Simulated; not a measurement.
Method: DFT PBE, scalar-relativistic, plane waves, PAW. Settings: cutoff 420 eV, Γ-centred meshes spaced at most about 0.3 Å⁻¹, and about 0.25 Å⁻¹ or finer for metals (2π included), Gaussian smearing. Spin is collinear.

Temperature and zero-point effects are left out.

Two relaxed structures of BiRuO4:

A. (parallel moments up to 1.9 μB, with smaller opposite ones on O) Space group P6/mmm (No. 191), hexagonal, a = 4.624 Å, c = 5.191 Å. Bi has 2 Ru at 2.60 Å and 12 O at 2.76 Å; Ru has 2 Bi at 2.60 Å and 12 O at 3.28 Å; O is surrounded by 1 O at 1.39 Å, 3 O at 2.67 Å, 3 Bi at 2.76 Å, 3 O at 3.01 Å and 3 Ru at 3.28 Å.

B. (parallel moments up to 2.3 μB) Space group F-43m (No. 216), cubic, a = 6.650 Å. Bi has 12 O at 2.76 Å and 4 Ru at 2.88 Å; Ru has 12 O at 2.76 Å and 4 Bi at 2.88 Å; O has 6 O at 2.34–2.36 Å, 3 Ru at 2.76 Å and 3 Bi at 2.76 Å.

Question: Which would you expect to be lower, and how large is the difference?

Answer: A is lower, by 296 meV/atom. A has space group P6/mmm (No. 191), 16.0 Å³/atom and no gap on its mesh; B has space group F-43m (No. 216), 12.3 Å³/atom and no gap. Counting O atoms around Bi and Ru (those within 1.25 times the shortest such distance or 1.15 times the sum of covalent radii; the shortest distance is added where it is long for a bond), A has Bi 12 from 2.8 Å, Ru 12 from 3.3 Å and B has Bi 12 from 2.8 Å, Ru 12 from 2.8 Å. A holds O–O pairs (shortest 1.39 Å, as in peroxide); in B the shortest O–O distance is 2.34 Å. The lower one is the more open, so pressure narrows the difference. Even the lower one lies +0.75 eV/atom against the reference forms of the elements (uncorrected), so neither is stable at this level. Both come from invented guesses.

Spin–orbit coupling, which can matter for Bi, is left out. The magnetic state reached may not be the lowest. Cells relaxed within their symmetry can be saddle points. Some candidate types were left out of the draw beforehand, so a known form may be missing.
